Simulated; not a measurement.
### Question
Ga2Cu in space group P4/mmm (No. 123; Ga on 2h, Cu on 1a) is relaxed with DFT-r²SCAN with PAW potentials. What lattice parameters of the conventional cell result?

### Answer
a = 2.817 Å, c = 5.738 Å.

### Question
Give the free coordinates with the occupied sites.

### Answer
In one choice of origin and axes:

```
atom  site  symmetry       x       y       z
----  ----  --------  ------  ------  ------
Ga      2h       4mm  0.5000  0.5000  0.2835
Cu      1a     4/mmm  0.0000  0.0000  0.0000
```

The first step of the workflow began from a Materials Project structure, measured or hypothetical; the Crystallography Open Database files this formula in space group No. 123, but the cells were not matched. Its standing as an ambient phase is unchecked. Symmetry was held in the r²SCAN relaxation; whether a distortion lowers the energy is not shown. The run is not spin-polarised. Axis ratios of metals converge slowly with the k-mesh, so a and c are less sure than the volume.

Potentials: the earlier of the program's two PAW sets.
